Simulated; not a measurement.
### Question
Each is relaxed and computed with plane-wave PAW LDA. Which is the only one with a gap?
A. HfB, rock salt
B. AlN, rock salt
C. HfC, rock salt
D. LuSb, rock salt

### Answer
B, AlN, rock salt. AlN: gap 4.71 eV (indirect); HfB: metal; LuSb: metal; HfC: metal. Not the usual ambient phase: AlN, rock salt. Standing as an ambient phase not checked: HfB, rock salt; LuSb, rock salt. All cells were relaxed under the symmetry of their starts (and spin orders); stability against distortions was not tested throughout. Rows with no word on spin ran without spin polarisation. Spin–orbit coupling is left out wherever it is not named.

Potentials: the later of the program's two PAW sets.
